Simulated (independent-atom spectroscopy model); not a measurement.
Calculated: specular X-ray reflectivity by Parratt recursion with Névot-Croce roughness and Henke factors; no beam divergence or background; θ is the grazing angle of incidence, not 2θ. Photon energy 6930.3 eV (λ = 1.7890 Å).

Q: A film of NbN lies on Si (density 2.33 g/cm³, roughness 0.97 nm). What thickness, density and surface roughness give this curve?

```
θ (°)  log₁₀ R
 0.09    -0.01
 0.13    -0.02
 0.17    -0.03
 0.21    -0.03
 0.25    -0.04
 0.29    -0.06
 0.33    -0.07
 0.37    -0.10
 0.41    -0.17
 0.45    -0.61
 0.49    -0.76
 0.53    -1.50
 0.57    -1.25
 0.61    -1.52
 0.65    -2.16
 0.69    -1.70
 0.73    -1.98
 0.77    -2.69
 0.81    -2.18
 0.85    -2.25
 0.89    -2.95
 0.93    -2.76
 0.97    -2.54
 1.01    -2.92
 1.05    -3.46
 1.09    -2.98
 1.13    -3.01
 1.17    -3.57
 1.21    -3.64
 1.25    -3.32
 1.29    -3.50
 1.33    -4.10
 1.37    -3.87
 1.41    -3.70
 1.45    -3.99
 1.49    -4.47
 1.53    -4.16
 1.57    -4.10
 1.61    -4.46
 1.65    -4.77
 1.69    -4.49
 1.73    -4.52
 1.77    -4.91
 1.81    -5.07
 1.85    -4.85
 1.89    -4.95
 1.93    -5.33
 1.97    -5.39
 2.01    -5.24
 2.05    -5.38
```

A: The curve was made with thickness 32.4 nm, density 7.3 g/cm³ and roughness 0.77 nm. In a fit the fringe spacing fixes the thickness, the fringe contrast, and the critical angle where the film's is the higher one, the density, and the decay at high angle the roughness. Three successive clear minima on this grid, from 1.65° to 1.97°, give λ/(2Δsin θ) ≈ 32 nm without a refraction correction.
